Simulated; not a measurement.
Relaxed-ion elastic tensor of VO$_{2}$ (rutile, P4_2/mnm) in GPa (Voigt order), the unnamed program at the PBEsol level (PAW); density 4.77 g/cm³, 9.62 Å³ per atom.

```
326  241  165  0.0  0.0  0.0
241  326  165  0.0  0.0  0.0
165  165  418  0.0  0.0  0.0
0.0  0.0  0.0  134  0.0  0.0
0.0  0.0  0.0  0.0  134  0.0
0.0  0.0  0.0  0.0  0.0  248
```

Q: Is the crystal mechanically stable?

A: Yes: the smallest eigenvalue of C is 84.8 GPa.

Q: Work out the Voigt, Reuss and Hill averages.

A: K_V = 246, K_R = 246, K_H = 246; G_V = 136, G_R = 98.7, G_H = 118 GPa.

Q: Give Young's modulus, Poisson's ratio, Pugh's ratio and the universal anisotropy index.

A: E = 9KG/(3K + G) = 304 GPa; ν = 0.29; K/G = 2.09 (ductile by the Pugh limit of 1.75); A_U = 5G_V/G_R + K_V/K_R − 6 = 1.91.

Q: Estimate the sound speeds and the Debye temperature.

A: v_l = √((K + 4G/3)/ρ) = 9180 m/s, v_t = √(G/ρ) = 4960 m/s, mean 5540 m/s; Θ = (h/k)(3n/4πV)^(1/3) v_m = 775 K.

Q: Solve the Christoffel equation for the three sound speeds along x, y, z.

A: Eigenvalues of C_ijkl n_j n_l equal ρv². In km/s, slowest first: x 5.30, 7.21, 8.26; y 5.30, 7.21, 8.26; z 5.30, 5.30, 9.36.

Q: How much does each axis shrink under pressure?

A: Linear compressibilities β_i = Σ_j S_ij (j = 1 to 3): x 1.4, y 1.4, z 1.3 per TPa.

This is a known high-temperature phase of the composition, computed here at zero pressure and temperature. The PBEsol relaxation kept the symmetry of its start; whether a distortion lowers the energy is not shown. The final state is ferromagnetic, chosen from 5 collinear starts compared on coarse meshes (ties went to the first, and starts can fall back to one state), not a proven ground state. No Hubbard U is applied. As this level gives no gap, shear constants depend on the k-mesh and smearing (Fermi–Dirac, 0.1 eV here).

Potentials: the earlier of the program's two PAW sets. The files were generated under PBE; for other functionals the program regenerates the frozen cores, and for LDA and PBEsol the local potential too.
